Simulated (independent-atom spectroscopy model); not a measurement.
## X-ray reflectivity of HfO₂ / SnO₂ / GaAs

Simulated: specular X-ray reflectivity by Parratt recursion with Névot-Croce roughness and Henke factors; no beam divergence or background; θ is the grazing angle of incidence, not 2θ. Photon energy 8047.8 eV; layers from the top.

```csv
layer,density (g/cm³),thickness (nm),roughness of its top (nm)
HfO₂,8.39,8.93,0.91
SnO₂,6.35,19.3,0.69
GaAs,5.32,substrate,0.27
```

(θ (°), log₁₀ R): (0.080, -0.01), (0.110, -0.02), (0.140, -0.02), (0.170, -0.03), (0.200, -0.04), (0.230, -0.05), (0.260, -0.06), (0.290, -0.08), (0.320, -0.12), (0.350, -0.24), (0.380, -0.55), (0.410, -0.70), (0.440, -0.93), (0.470, -1.30), (0.500, -1.49), (0.530, -1.60), (0.560, -1.92), (0.590, -2.34), (0.620, -2.31), (0.650, -2.25), (0.680, -2.41), (0.710, -2.66), (0.740, -2.64), (0.770, -2.53), (0.800, -2.57), (0.830, -2.81), (0.860, -3.11), (0.890, -3.15), (0.920, -3.08), (0.950, -3.20), (0.980, -3.58), (1.010, -4.12), (1.040, -3.89), (1.070, -3.69), (1.100, -3.81), (1.130, -4.24), (1.160, -4.40), (1.190, -4.00), (1.220, -3.86), (1.250, -3.98), (1.280, -4.38), (1.310, -4.81), (1.340, -4.51), (1.370, -4.33), (1.400, -4.44), (1.430, -4.91), (1.460, -6.79), (1.490, -5.30), (1.520, -4.94), (1.550, -5.05), (1.580, -5.72), (1.610, -6.30), (1.640, -5.26), (1.670, -5.02), (1.700, -5.12), (1.730, -5.60), (1.760, -7.86), (1.790, -5.82), (1.820, -5.41), (1.850, -5.40)

The reflectivity stays below one half from 0.38° on. Away from its ends the grid shows 9 minima deeper than 0.02 in log₁₀ R, and log₁₀ R is -5.4 at 1.85°.
